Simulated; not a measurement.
The cell below belongs to a search over invented structures; it isn't taken from experiment.

Input and command of a plane-wave DFT calculation:

```yaml
crystal:
  lattice:
    - [5.56808291, 0.0, 0.0]
    - [0.0, 6.97528115, 0.0]
    - [0.0, 0.0, 5.54857428]
  atoms:
    - { symbol: Sb, position: [0.0, 0.0, 0.75871107] }
    - { symbol: Sb, position: [0.5, 0.5, 0.24128893] }
    - { symbol: Sb, position: [0.0, 0.0, 0.24128893] }
    - { symbol: Sb, position: [0.5, 0.5, 0.75871107] }
    - { symbol: Te, position: [0.0, 0.5, 0.5] }
    - { symbol: Te, position: [0.5, 0.0, 0.5] }
    - { symbol: O, position: [0.16906502, 0.86941054, 0.5] }
    - { symbol: O, position: [0.83093498, 0.13058946, 0.5] }
    - { symbol: O, position: [0.33093498, 0.36941054, 0.5] }
    - { symbol: O, position: [0.66906502, 0.63058946, 0.5] }
basis:
  ecutwfc: 420
kpoints:
  mp_grid: { grid: [2, 2, 2] }
hamiltonian:
  xc: pbe
scf:
  occupations: { method: gaussian, width: 0.15 }
  lower_state_search: "off"
output:
  forces: true
  stress: true
  eigenvalues: true
relax:
  adjacent_minimum: "off"
  f_tol: 0.08
  max_steps: 16
  cell: { stress_tol: 0.8 }
```

```bash
dft run input.yaml --threads 1 --pin off --max-ram 2560MiB --backend cpu --events-out ev --progress --plain --runs-dir out
```

Processor: Intel(R) Xeon(R) Processor @ 2.70GHz, 1 thread, on a host shared with other jobs.

How long does it run, and how much memory does it take?

About 2.3 min, peak memory 0.64 GiB. It solves 70 bands at 8 k points (after reduction by symmetry) with about 6587 plane waves (on the last cell), in 98 SCF iterations over 15 ionic steps.
